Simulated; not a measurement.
WS$_{2}$ in space group R3m (No. 160; W on 3a, S on 3a, S on 3a), PBE (plane waves, PAW), all energies at zero smearing, with the estimated change up to a 700 eV cutoff added, with one set of potentials and settings (totals compare only within such a set). Cell of 3 atoms (1 W, 2 S): -12191.443 eV.

```csv
element,reference phase,E (eV/atom)
W,"Im-3m, 1 atoms in the cell",-10384.8193
S,"Fddd, 32 atoms in the cell",-902.0599
```

Formation energy per atom, worked out: (-12191.443 − 1×(-10384.8193) − 2×(-902.0599))/3 = -0.835 eV/atom (-81 kJ per mol of atoms), at 0 K, without zero-point energy or fitted corrections.

A made-up cell: these elements were put on the sites of a structure type; the Crystallography Open Database files this formula in space group No. 160, but the cells were not matched. It is not the phase usual at ambient conditions (space group No. 194). Symmetry was held in the PBE relaxation; whether a distortion lowers the energy is not shown. The run is not spin-polarised. The volume moved by 21 % from the start of the relaxation. A crystal of weakly bound layers computed without a dispersion correction: the cell and the soft elastic constants depend strongly on that. The references are the lowest solids computed at this level, not always the standard phases. Scalar-relativistic: spin–orbit coupling is off unless named, which matters more the heavier the elements.

Potentials: the later of the program's two PAW sets.
